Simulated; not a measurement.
H₄NF in space group P6_3mc (No. 186; H on 6c, H on 2b, N on 2b, F on 2b) under volume change, DFT-LDA with PAW potentials, shape and atoms relaxed at each volume.

```json
[
 {"V (Å³/atom)": "8.716", "E − E(relaxed) (meV/atom)": "10.9", "P (GPa)": "4.31", "gap on the k-mesh (eV)": "6.20"},
 {"V (Å³/atom)": "9.003", "E − E(relaxed) (meV/atom)": "4.6", "P (GPa)": "2.73", "gap on the k-mesh (eV)": "6.16"},
 {"V (Å³/atom)": "9.291", "E − E(relaxed) (meV/atom)": "1.1", "P (GPa)": "1.25", "gap on the k-mesh (eV)": "6.10"},
 {"V (Å³/atom)": "9.578", "E − E(relaxed) (meV/atom)": "0.0", "P (GPa)": "-0.02", "gap on the k-mesh (eV)": "6.04"},
 {"V (Å³/atom)": "9.865", "E − E(relaxed) (meV/atom)": "1.0", "P (GPa)": "-1.06", "gap on the k-mesh (eV)": "5.97"},
 {"V (Å³/atom)": "10.153", "E − E(relaxed) (meV/atom)": "3.7", "P (GPa)": "-1.95", "gap on the k-mesh (eV)": "5.90"},
 {"V (Å³/atom)": "10.440", "E − E(relaxed) (meV/atom)": "7.9", "P (GPa)": "-2.68", "gap on the k-mesh (eV)": "5.83"}
]
```

Task: What does a third-order Birch–Murnaghan fit give for V₀, B₀ and B′?

Result: V₀ = 9.58 Å³/atom, B₀ = 37.7 GPa, B′ = 4.2. The fit includes the smallest volume, where the relaxed cell changes shape abruptly: from the next larger volume, c falls from 6.88 to 6.61 Å while a grows slightly, from 4.26 to 4.27 Å. This softens the compressed end and lowers the fitted B′, which is therefore not a reliable value for the uncompressed structure.

Task: How does the gap respond to pressure near equilibrium?

Result: dE_g/d ln V ≈ -2.1 eV, so dE_g/dP = −(dE_g/d ln V)/B₀ ≈ 57 meV/GPa (for the gap sampled on this mesh).

The workflow started from a Materials Project entry (that database holds measured and hypothetical structures alike); the Crystallography Open Database files this formula in space group No. 186, but the cells were not matched. Whether it is the stable phase at ambient conditions was not checked. The LDA relaxation kept the symmetry of its start; phonons on a q-mesh show no instability. This is ammonium fluoride, an ionic crystal of NH₄⁺ and F⁻ ions joined by N–H···F hydrogen bonds. LDA tends to overbind such bonds, which makes the cell too small.

Potentials: the later of the program's two PAW sets.
